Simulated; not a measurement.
The cell whose phonons are given is a generated cell of TiB2: the first start was made by placing the elements on the sites of a structure type, and the end was not matched to a known phase here, so it may be hypothetical. Known forms of TiB2 include space group No. 191.

Phonons of a relaxed structure of TiB2 by density-functional perturbation theory (low response-accuracy setting, no LO–TO term) at the zone centre. All values below come from PBE (plane waves to 420 eV, PAW, scalar-relativistic). Γ-centred k-mesh 14×14×14, Fermi–Dirac smearing 0.05 eV. The values are rounded to 5 cm⁻¹; in metals and narrow-gap cells they move by 10 % and more with mesh and smearing.

Space group R-3m, hexagonal axes (No. 166); a = b = 3.0423 Å, c = 23.0410 Å, α = β = 90.00°, γ = 120.00°

```
atom  site  symmetry       x       y       z
----  ----  --------  ------  ------  ------
Ti      6c        3m  0.0000  0.0000  0.2234
B       6c        3m  0.0000  0.0000  0.0409
B       6c        3m  0.0000  0.0000  0.3864
```
(The calculation used a cell of 6 atoms; values per cell refer to that cell.)

Space group R-3m (No. 166).

```tsv
q	wavenumbers (cm⁻¹; i marks imaginary)
Γ	0 (×3), 70 (×2), 240, 420 (×2), 425 (×2), 445, 505, 520, 600, 845 (×2), 860 (×2)
```

No instability shows at these points (nothing beyond 15i cm⁻¹, the threshold used here). Other wavevectors were not sampled, so this does not prove stability.

No spin polarisation in the result.
